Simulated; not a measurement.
Phonons of a relaxed structure of Ti by density-functional perturbation theory (low response-accuracy setting, no LO–TO term) at Γ and zone-boundary points with q components 0 or ½ of the primitive reciprocal vectors. Level of theory: r2SCAN (plane waves to 500 eV, PAW, scalar-relativistic). Γ-centred k-mesh 16×16×16, Fermi–Dirac smearing 0.05 eV. The values are rounded to 5 cm⁻¹; in metals and narrow-gap cells they move by 10 % and more with mesh and smearing.

```yaml
crystal:
  lattice:
    - [-1.62647, 1.62647, 1.62647]
    - [1.62647, -1.62647, 1.62647]
    - [1.62647, 1.62647, -1.62647]
  atoms:
    - { symbol: Ti, position: [0.00000, 0.00000, 0.00000] }
```

Space group Im-3m (No. 229), bcc (W type).

```csv
q,wavenumbers (cm⁻¹; i marks imaginary)
Γ,0 (×3)
"N (½, 0, 0)","190i, 140, 150"
"H (½, ½, ½)",220 (×3)
```

It is dynamically unstable: imaginary modes at N (½, 0, 0) (190i cm⁻¹).

Following the mode at N (½, 0, 0): The pattern moves Ti by 1.00 (largest amplitude of each element, relative to the largest of all) and lowers the symmetry to Cmcm (No. 63) in a cell of 2 atoms. On relaxation it does not go back: it reaches P6₃/mmc (No. 194), hcp (Mg type), 0.14 eV/atom below the parent; volume +0.5 %.

Ti is modelled in the hexagonal space group P6₃/mmc (No. 194), the hcp (Mg type) structure, Pearson symbol hP2. Lattice parameters: a = 2.936 Å, b = 2.936 Å, c = 4.636 Å, α = 90.00°, β = 90.00°, γ = 120.00°. Ti on 2c is surrounded by 12 Ti at 2.872–2.936 Å (anticuboctahedral). (Neighbours: up to the widest gap in distance over summed covalent radii, below 1.35, at either atom.)

No spin polarisation in the result.
